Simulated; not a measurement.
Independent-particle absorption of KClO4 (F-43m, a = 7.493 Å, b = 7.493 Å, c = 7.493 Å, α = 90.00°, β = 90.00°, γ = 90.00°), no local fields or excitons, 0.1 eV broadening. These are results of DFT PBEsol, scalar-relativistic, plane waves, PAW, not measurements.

Cutoff 420 eV; k points 6×6×6 on the computed 6-atom cell (Γ-centred); Gaussian smearing, width 0.02 eV; no spin polarisation. The spectrum is summed on a 9×9×9 mesh.

```xyz
6
Lattice="0.0000 3.7463 3.7463 3.7463 0.0000 3.7463 3.7463 3.7463 0.0000" Properties=species:S:1:pos:R:3 pbc="T T T"
K     3.7463    3.7463    3.7463
Cl    0.0000    0.0000    0.0000
O     0.8418    0.8418    0.8418
O     0.8418    2.9045    2.9045
O     2.9045    2.9045    0.8418
O     2.9045    0.8418    2.9045
```

| photon energy (eV) | ε2,zz |
| --- | --- |
| 0.0 | 0.00 |
| 0.4 | 0.00 |
| 0.8 | 0.00 |
| 1.2 | 0.00 |
| 1.6 | 0.00 |
| 2.0 | 0.00 |
| 2.4 | 0.00 |
| 2.8 | 0.00 |
| 3.2 | 0.00 |
| 3.6 | 0.00 |
| 4.0 | 0.00 |
| 4.4 | 0.00 |
| 4.8 | 0.00 |
| 5.2 | 0.00 |
| 5.6 | 0.00 |
| 6.0 | 0.01 |
| 6.4 | 0.02 |
| 6.8 | 0.08 |
| 7.2 | 0.88 |
| 7.6 | 2.73 |
| 8.0 | 3.47 |
| 8.4 | 2.88 |
| 8.8 | 1.03 |
| 9.2 | 1.92 |
| 9.6 | 2.75 |
| 10.0 | 2.53 |
| 10.4 | 3.01 |
| 10.8 | 4.02 |
| 11.2 | 1.59 |
| 11.6 | 0.64 |
| 12.0 | 0.72 |
| 12.4 | 0.86 |
| 12.8 | 0.84 |
| 13.2 | 0.56 |
| 13.6 | 0.70 |
| 14.0 | 1.46 |

The strongest peak lies near 11.0 eV. ε∞ (xx, yy, zz) = 2.5, 2.5, 2.5.

Cost: 1 run of about 1.1 core-minutes, on Arm Neoverse V2 (shared hosts).